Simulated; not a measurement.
# CrB-type ThAs

Method: PBEsol, scalar-relativistic; no spin polarisation; PAW, 420 eV, 8×8×8 k-mesh, Gaussian smearing of 0.05 eV; PAW files: the program's generated set soft_2.

```
Th As
1.0
     1.93768   -5.64618    0.00000
     1.93768    5.64618    0.00000
     0.00000    0.00000    4.55839
Th As
2 2
Direct
  0.87289 0.12711 0.25000
  0.12711 0.87289 0.75000
  0.60906 0.39094 0.25000
  0.39094 0.60906 0.75000
```

The start was a prototype's sites filled with these elements. The Crystallography Open Database lists the compound in space group Fm-3m (rock salt), so this is a trial structure.

Cell and atoms are those of this level's equilibrium.

The cell has space group Cmcm (read at 0.01 Å). In it the stress is -0.01, 0.00, 0.01, 0.00, 0.00, 0.00 GPa and the largest force component 0.001 eV/Å. Each change below starts from this cell, without further relaxation. Stress is in GPa, positive in compression, in the order xx, yy, zz, yz, xz, xy; energies are counted from the cell above and are free energies with the smearing's entropy, which match forces and stress in a metal.

**Question.** What happens when atom 2 (Th) is moved by 0.20 Å along z?

**Answer.** The energy changes by 182.4 meV per cell, and the force on it along the shift is -1.834 eV/Å (−F/u = 9.17 eV/Å²). Stress: 1.54, 0.24, 1.00, 0.32, 0.00, 0.00.
```
atom  Fx (eV/Å)      Fy      Fz
 Th1      0.000   0.023   0.346
 Th2      0.000  -0.074  -1.834
 As3      0.000   0.050   1.482
 As4      0.000   0.002   0.006
```
In a harmonic crystal the energy would rise by −½F·u = ½ × 9.17 × 0.20² eV = 183.4 meV, which matches.

**Question.** What stress follows from an engineering strain of 2 % in yy, atoms carried along?

**Answer.** -0.52, -3.07, -1.28, 0.00, 0.00, 0.00 GPa; the energy changes by 20.0 meV per cell.
```tsv
atom	Fx (eV/Å)	Fy	Fz
Th1	0.000	0.076	0.000
Th2	0.000	-0.076	0.000
As3	0.000	-0.111	0.000
As4	0.000	0.111	0.000
```
The change of the stress over the strain gives a clamped-atom stiffness of about 154 GPa for this component, a secant value that lies under the elastic constant in tension and over it in compression, by several per cent for each per cent of strain.
In a harmonic crystal the energy would rise by V(½Cε² − σ₀ε), with σ₀ the stress of the unstrained cell, = 19.1 meV, close to the run's value; the rest has the sign of the anharmonic part, which a secant stiffness overstates.

For elements this heavy, spin–orbit coupling would shift levels and gaps; it isn't included here.

Cost: 3 timed runs behind this (PBEsol single point; inputs of 4 atoms) took 8.3 to 30 s of wall time each, on 4 threads of Arm Neoverse V1. Launch command: `dft run input.yaml --threads 4 --pin off --max-ram 4096MiB --backend cpu --events-out ev --progress --plain --runs-dir out`. The hosts were shared, and the program was a development build.
